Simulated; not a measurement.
A starting guess for Be2C:

```
CELL_PARAMETERS angstrom
      0.00000     2.16500     2.16500
      2.16500     0.00000     2.16500
      2.16500     2.16500     0.00000
ATOMIC_POSITIONS crystal
  Be 0.25000 0.25000 0.25000
  Be 0.75000 0.75000 0.75000
  C  0.00000 0.00000 0.00000
```

Question: What pressure does PBEsol in a plane-wave PAW code find here?

Answer: -2.7 GPa.

Question: Cell and atoms are relaxed under the start's symmetry. What changes?

Answer: The volume shrinks by 1.3 % and the energy changes by -1 meV/atom; space group Fm-3m. Structure at the end of this first relaxation, on a 9×9×9 k-mesh:
```
CELL_PARAMETERS angstrom
      0.00000     2.15536     2.15536
      2.15536     0.00000     2.15536
      2.15536     2.15536     0.00000
ATOMIC_POSITIONS crystal
  Be 0.25000 0.25000 0.25000
  Be 0.75000 0.75000 0.75000
  C  0.00000 0.00000 0.00000
```

The cell was relaxed with PBEsol under the symmetry of its start.

Potentials: the later of the program's two PAW sets.
